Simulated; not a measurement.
Ca₃AsN (anti-perovskite, space group No. 221) is relaxed with PBE (plane waves, PAW). What lattice parameters of the conventional cell result?

a = 4.763 Å.

Is it a metal or does it have a gap at this level?

A gap of 0.73 eV, direct.

Space group Pm-3m (anti-perovskite). The workflow started from a Materials Project entry (that database holds measured and hypothetical structures alike); the Crystallography Open Database copy checked does not list it. COD files the formula under space group No. 62, so this cell is another polymorph or a model. Whether it is the stable phase at ambient conditions was not checked. The PBE relaxation kept the symmetry of its start; whether a distortion lowers the energy is not shown. Scalar-relativistic: spin–orbit coupling is off unless named, which matters more the heavier the elements.

Potentials: the later of the program's two PAW sets.
